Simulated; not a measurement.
Single points with r2SCAN, PAW, spin-restricted, at the geometries given.

Problem. Which of them gave these results: gap on the mesh 2.95 eV, pressure 2.3 GPa, largest force 0.37 eV/Å, largest positive Bader charge +0.97 e?
A.
ZnS (500 eV, 8×8×8 mesh on the cell that ran, as a rule the primitive one, methfessel-paxton 0.0292 eV)
```cif
data_structure
_symmetry_space_group_name_H-M 'F-43m'
_symmetry_Int_Tables_number 216
_cell_length_a 5.3889
_cell_length_b 5.3889
_cell_length_c 5.3889
_cell_angle_alpha 90.000
_cell_angle_beta 90.000
_cell_angle_gamma 90.000
_cell_volume 156.49
loop_
_atom_site_label
_atom_site_type_symbol
_atom_site_symmetry_multiplicity
_atom_site_Wyckoff_symbol
_atom_site_fract_x
_atom_site_fract_y
_atom_site_fract_z
_atom_site_occupancy
Zn1 Zn 4 a 0.00000 0.00000 0.00000 1
S1 S 4 d 0.25000 0.25000 0.75000 1
```
B.
ZnS (500 eV, 8×8×4 mesh on the cell that ran, as a rule the primitive one, fermi-dirac 0.1 eV)
Space group P6_3mc (No. 186). a = 3.774 Å, b = 3.774 Å, c = 6.192 Å, α = 90.00°, β = 90.00°, γ = 120.00°
```
atom  site  symmetry       x       y       z
  Zn    2b       3m.  0.3333  0.6667  0.5000
   S    2b       3m.  0.3333  0.6667  0.8850
```
C.
LaI (500 eV, 8×8×3 mesh on the cell that ran, as a rule the primitive one, cold 0.094 eV)
Space group P6_3/mmc (No. 194). a = 3.897 Å, b = 3.897 Å, c = 9.632 Å, α = 90.00°, β = 90.00°, γ = 120.00°
| atom | site | symmetry | x | y | z |
| --- | --- | --- | --- | --- | --- |
| I | 2c | -6m2 | 0.3333 | 0.6667 | 0.2500 |
| La | 2a | -3m. | 0.0000 | 0.0000 | 0.0000 |

Solution. B. The others gave LaI: no gap, 2.9 GPa; ZnS: gap 2.70 eV, 0.0 GPa.

Origins: LaI, a database entry at a rescaled volume; ZnS, a known structure type with other elements, at an estimated volume; ZnS, a known structure type with other elements, at an estimated volume.

Time and hardware: 3 timed runs behind this (inputs of 2 to 4 atoms) took 20 to 36 s of wall time each, on one thread (processor not recorded). The program was a development build.
